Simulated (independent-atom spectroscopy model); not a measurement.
Angle-resolved photoemission from 6.5 nm SiC on InP

Calculated: angle-resolved photoelectron peak ratio of a uniform film on a substrate, with effective attenuation lengths from TPP-2M inelastic mean free paths (nominal band gaps) corrected for elastic scattering by the single-scattering albedo, Dirac-Hartree-Slater cross sections, magic-angle geometry in the dipole approximation. Angles are from the surface normal. Film SiC (2.94 g/cm³) on InP (4.81 g/cm³), photon energy 1486.7 eV, peaks C 1s (film) and In 3d5/2 (substrate).

Attenuation lengths: 2.38 nm for the film peak in the film, 2.11 nm for the substrate peak in the film and 1.98 nm in the substrate.

The ratio is R = R∞·[1 − exp(−d/(L_f cos θ))]/exp(−d/(L_s cos θ)), with L_f and L_s the first two lengths and R∞ = 0.2022 the ratio of the bulk signals, which holds the third.

| emission angle (°) | film/substrate ratio |
| --- | --- |
| 0 | 4.14 |
| 10 | 4.35 |
| 20 | 5.10 |
| 30 | 6.83 |
| 40 | 11.0 |
| 45 | 15.6 |
| 50 | 24.2 |
| 55 | 43.5 |
